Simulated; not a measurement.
What moves the field gradients of Sr3BN3?

Cell of run 1: a Materials Project structure (computed, not necessarily an observed phase).

Space group P6_3/m (No. 176); a = 7.3870, c = 5.2582 Å, γ = 120.00°.

```csv
site,Wyckoff,site symmetry,x,y,z
Sr,6h,m..,0.6298,0.7003,0.7500
B,2c,-6..,0.3333,0.6667,0.2500
N,6h,m..,0.5525,0.6906,0.2500
```

One atom of each set is listed.

All runs are DFT with the program (plane waves and PAW, scalar-relativistic unless spin–orbit coupling is named, Γ-centred meshes, Fermi–Dirac smearing where given) in this cell.

Run 1: PBE, atoms as given; 420 eV, 5×5×5 k-points, smearing 0.02 eV.
Run 2: r2SCAN, atoms as given; 500 eV, 5×5×5 k-points, smearing 0.02 eV.
Run 3: PBE with spin–orbit coupling, atoms as given; 420 eV, 5×5×5 k-points, smearing 0.02 eV.
Run 4: PBE, gradients read without the response of the cores, atoms as given; 420 eV, 5×5×5 k-points, smearing 0.02 eV.

```tsv
run	Sr V_zz (η)	B V_zz (η)	N V_zz (η)
1	11.65 (0.09)	2.24 (0.00)	-3.16 (0.54)
2	12.22 (0.08)	2.32 (0.00)	-3.44 (0.55)
3	11.65 (0.09)	2.24 (0.00)	-3.16 (0.54)
4	?	?	?
```

V_zz in 10²¹ V/m².

Q: Estimate the row of run 4.

A: Sr: 11.28 (0.09); B: 2.35 (0.00); N: -3.25 (0.55). Taken one at a time, the functional (r2SCAN with its higher cutoff) moves the tensors on these sites by up to 0.57 (largest principal value of the change, on Sr), the response of the cores by 0.38 (Sr), spin–orbit coupling by 0.00.

Timing: 4 timed runs behind this (inputs of 14 atoms) took 10 to 86 s of wall time each, on one thread of Intel Xeon 6975P-C (Granite Rapids). Launch command: `dft run input.yaml --threads 1 --pin off --max-ram 2560MiB --backend cpu --events-out ev --progress --plain --runs-dir out`. The hosts were shared, and the program was a development build.
